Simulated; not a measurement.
Relaxation of CsSrF$_{3}$

Level of theory: DFT PBE, scalar-relativistic, plane waves, PAW. Settings: 420 eV cutoff, 6×6×6 k-mesh, Gaussian smearing of 0.02 eV, no spin polarisation.

What was changed: uniaxial strain along c, with a, b and atoms relaxed: -6.0 %.

Command:

```bash
dft run input.yaml --threads 1 --pin off --max-ram 2560MiB --backend cpu --events-out ev --progress --plain --runs-dir out
```

Input:

```yaml
crystal:
  lattice:
    - [4.8966162242, 0.0, 0.0]
    - [0.0, 4.8966162242, 0.0]
    - [0.0, 0.0, 4.5347972913]
  atoms:
    - { symbol: Cs, position: [0.0, 0.0, 0.0] }
    - { symbol: Sr, position: [0.5, 0.5, 0.5] }
    - { symbol: F, position: [0.0, 0.5, 0.5] }
    - { symbol: F, position: [0.5, 0.0, 0.5] }
    - { symbol: F, position: [0.5, 0.5, 0.0] }
basis:
  ecutwfc: 420
kpoints:
  mp_grid: { grid: [6, 6, 6] }
hamiltonian:
  xc: pbe
scf:
  occupations: { method: gaussian, width: 0.02 }
output:
  forces: true
  stress: true
  eigenvalues: true
relax:
  adjacent_minimum: "off"
  f_tol: 0.008
  max_steps: 40
  cell: { stress_tol: 0.015, fix: [c, angles] }
```

F is the free energy. Steps run on the plane waves of an earlier cell, but the last one, and at times one on the way, on a freshly chosen basis, so a repeated geometry can differ a little in energy. The held parts of the cell keep their stress, so P needn't end at zero.

Steps:

```
step F − F(1) (eV) largest force component (eV/Å) V (Å³/atom) P (GPa)
   1         0.0000                           0.000       21.746     1.90
   2        -0.0022                           0.000       21.596     2.20
   3        -0.0021                           0.000       21.609     2.18
   4        -0.0008                           0.000       21.609     2.15
   5        -0.0010                           0.000       21.595     2.18
   6        -0.0009                           0.000       21.595     2.18
```

Relaxed structure:

```xyz
5
Lattice="4.8796 0.0000 0.0000 0.0000 4.8796 0.0000 0.0000 0.0000 4.5348" Properties=species:S:1:pos:R:3 pbc="T T T"
Cs    0.0000    0.0000    0.0000
Sr    2.4398    2.4398    2.2674
F     0.0000    2.4398    2.2674
F     2.4398    0.0000    2.2674
F     2.4398    2.4398    0.0000
```

It takes space group P4/mmm (No. 123, tetragonal). The conventional cell has a = 4.880 Å, b = 4.880 Å, c = 4.535 Å, α = 90.00°, β = 90.00°, γ = 90.00°. Cs (site symmetry 4/mmm) is surrounded by 12 F at 3.33 to 3.45 Å. Around Sr (site symmetry 4/mmm) lie 6 F at 2.27 to 2.44 Å. F (site symmetry mmm) has 2 Sr at 2.44 Å as nearest neighbours. Around F (site symmetry 4/mmm) lie 2 Sr at 2.27 Å.

The run converged. It took 40 s on 1 thread of Arm Neoverse V2, with other jobs on the host, peak memory 0.41 GiB.